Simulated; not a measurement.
ScPd3N (anti-perovskite, space group No. 221) at seven volumes, the unnamed program at the r²SCAN level (PAW), scaled uniformly. One row is withheld.

```json
[
 {"V (Å³/atom)": "13.295", "P (GPa)": "20.42"},
 {"V (Å³/atom)": "13.734", "P (GPa)": "12.39"},
 {"V (Å³/atom)": "14.172", "P (GPa)": "5.65"},
 {"V (Å³/atom)": "14.610", "P (GPa)": "0.00"},
 {"V (Å³/atom)": "15.049", "P (GPa)": "-4.74"},
 {"V (Å³/atom)": "15.487", "P (GPa)": "?"},
 {"V (Å³/atom)": "15.925", "P (GPa)": "-12.03"}
]
```

Problem. Fit the shown pressures and predict the withheld one.

Solution. Third-order Birch–Murnaghan: P = (3/2)B₀(x^(7/2) − x^(5/2))[1 + (3/4)(B′ − 4)(x − 1)] with x = (V₀/V)^(2/3). Least squares on the six rows gives V₀ = 14.611 Å³/atom, B₀ = 172.1 GPa, B′ = 4.85. At V = 15.487, x = 0.9619 and P = -8.70 GPa. The run itself gave -8.70 GPa.

Space group Pm-3m (anti-perovskite). The start of the workflow was typed in or built on a structure type; neither database checked (COD, Materials Project) lists it. Its standing as an ambient phase is unchecked. The cell was relaxed with r²SCAN under the symmetry of its start; its stability against distortions is not shown here. No spin polarisation was allowed.

Potentials: the earlier of the program's two PAW sets. The files were generated under PBE; for other functionals the program regenerates the frozen cores, and for LDA and PBEsol the local potential too.
